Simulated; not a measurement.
Consider the following.

CdS:
```
CELL_PARAMETERS angstrom
      0.00000     2.74738     2.74738
      2.74738     0.00000     2.74738
      2.74738     2.74738     0.00000
ATOMIC_POSITIONS crystal
  Cd 0.00000 0.00000 0.00000
  S  0.50000 0.50000 0.50000
```

This is the PBE-relaxed structure.

Question: All from PBE in a plane-wave PAW code, unless another level is named. Predict the electron effective mass.

Answer: 0.17, 0.17, 0.39 mₑ (principal values).

Question: What about the band gap?

Answer: 0.26 eV (indirect).

Question: Next, the smallest direct gap on the standard path?

Answer: 1.60 eV.

Question: Predict the weight of the conduction-edge state by species (Voronoi cells).

Answer: Cd 74 %, S 26 %.

Space group Fm-3m (rock salt). This is a known high-pressure phase of the composition, computed here at zero pressure and temperature. Symmetry was held in the PBE relaxation; whether a distortion lowers the energy is not shown. Spin–orbit coupling is left out wherever it is not named.

Potentials: the later of the program's two PAW sets.
